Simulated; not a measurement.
K2Te:
```cif
data_K8Te4
_chemical_formula_sum 'K8 Te4'
_space_group_name_H-M_alt 'Fm-3m'
_space_group_IT_number 225
_space_group_name_Hall '-F 4 2 3'
_cell_length_a 8.09220
_cell_length_b 8.09220
_cell_length_c 8.09220
_cell_angle_alpha 90.000
_cell_angle_beta 90.000
_cell_angle_gamma 90.000
loop_
_atom_site_label
_atom_site_type_symbol
_atom_site_symmetry_multiplicity
_atom_site_Wyckoff_symbol
_atom_site_fract_x
_atom_site_fract_y
_atom_site_fract_z
_atom_site_occupancy
K1 K 8 c 0.25000 0.25000 0.25000 1
Te1 Te 4 a 0.00000 0.00000 0.00000 1
```
(The calculation used a cell of 3 atoms; values per cell refer to that cell.)

This is the PBEsol-relaxed structure.

### Question
All from DFT-PBEsol with PAW potentials, unless another level is named. Give the HSE06 gap on the PBEsol cell.

### Answer
3.02 eV.

### Question
Give the formation energy from the elements (no fitted shifts).

### Answer
-1.00 eV/atom.

### Question
And the smallest direct gap on the standard path?

### Answer
2.23 eV.

### Question
Give the band gap.

### Answer
2.16 eV (indirect).

### Question
What about the conduction-band minimum?

### Answer
at Γ.

### Question
And the valence-band maximum?

### Answer
on the K–Γ line, 22 % of the way from K.

The first step of the workflow began from a Materials Project structure, measured or hypothetical; the Crystallography Open Database files this formula in space group No. 225, but the cells were not matched. Its standing as an ambient phase is unchecked. Symmetry was held in the PBEsol relaxation; whether a distortion lowers the energy is not shown. The references are the lowest solids computed at this level, not always the standard phases. Spin–orbit coupling is left out wherever it is not named.

Potentials: the later of the program's two PAW sets.
